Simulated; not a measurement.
Starting cell, CoPdO$_{2}$ (delafossite, usually written PdCoO$_{2}$, space group R-3m):

```
CoPdO2
1.0
    1.43097     0.82617     5.94471
   -1.43097     0.82617     5.94471
    0.00000    -1.65234     5.94471
Pd Co O
1 1 2
Direct
  0.00000   0.00000   0.00000
  0.50000   0.50000   0.50000
  0.11283   0.11283   0.11283
  0.88717   0.88717   0.88717
```

Scan: atom 4 (O, nearest neighbour Co at 1.911 Å; its periodic images, 2.86 Å or more away, move with it) is displaced along Cartesian x, direction (1.000, 0.000, 0.000) in Cartesian axes, by s. The other atoms stay.

Method: PBE (plane waves to 420 eV, PAW, scalar-relativistic). k mesh 13×13×13 (Γ-centred), Fermi-Dirac smearing 0.05 eV. E stands for the smeared free energy. With partly filled bands, energies and forces of such displacements shift with the k mesh and the smearing. On this mesh the relaxed cell isn't quite at rest: it carries a pressure of 0.1 GPa (compression positive) at the zero of the scan. CoPdO2 is run without spin polarisation and with no Hubbard U. The cell was built on the delafossite prototype, the structure in which this metallic oxide is known, and its size is the computed one. CoPdO2 was relaxed with its symmetry unable to fall. ΔE is measured from the undisplaced structure. The last digit holds for this mesh only.

```tsv
s (Å)	ΔE (meV/cell)
-0.190	267.7
-0.152	171.4
-0.114	96.4
-0.076	42.9
-0.038	10.7
0.000	0.0
0.038	10.7
0.076	42.9
0.114	96.4
0.152	171.4
0.190	267.7
```

What force constant k = d²E/ds² at s = 0 does the table give?

15 eV/Å². It is the second difference of the nearest points, corrected with the next pair.

With k = 14.84 eV/Å² from the forces, is the well harmonic out to s = 0.190 Å?

½ks² = 268 meV/cell against the computed 268 meV/cell, so the well is close to harmonic there.

(A displaced cell: forces are minus the slopes of the energy, force constants its curvatures, and phonons follow from these.)
